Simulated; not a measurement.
# From formation energies to a reaction energy: ScOs3

Method: DFT PBE, scalar-relativistic, plane waves, PAW. Settings: cutoff 420 eV, Γ-centred meshes spaced at most about 0.3 Å⁻¹, and about 0.25 Å⁻¹ or finer for metals (2π included), Gaussian smearing. No spin polarisation.

Energies over the elements count from the elements' standard structures at the same level, with no fitted energy shifts.

Temperature and zero-point effects are left out. These runs have no spin–orbit coupling, which can matter for Os.

A trial structure of ScOs3 (reached from: EuBi3 type (Pm-3m); relaxed: space group Pm-3m (No. 221), a = 3.948 Å) has a formation energy of 0.112 eV/atom. At its composition the lowest mixture among the elements and 2 reference phases computed alike (others may be missing) consists of these:

| phase | source | ΔE_f (eV/atom) |
| --- | --- | --- |
| Os (solid) | element | 0.000 |
| ScOs2 (P6_3/mmc) | Materials Project | -0.377 |

Question: Write the balanced decomposition and find its energy per atom, per formula unit and per mole of formula units.

Answer: Balancing Sc and Os gives ScOs3 → Os + ScOs2. The left side holds 4 atoms, and the products take 1/4 (Os) and 3/4 (ScOs2) of them. The mixture therefore lies at 1/4 × (0.000) + 3/4 × (-0.377) = -0.283 eV/atom. The reaction energy is -0.283 − (0.112) = -0.395 eV/atom. Times 4 atoms that is -1.580 eV per ScOs3, and times 96.485 it is -152 kJ per mole of ScOs3. Decomposition is downhill, so the trial structure is unstable against this mixture.
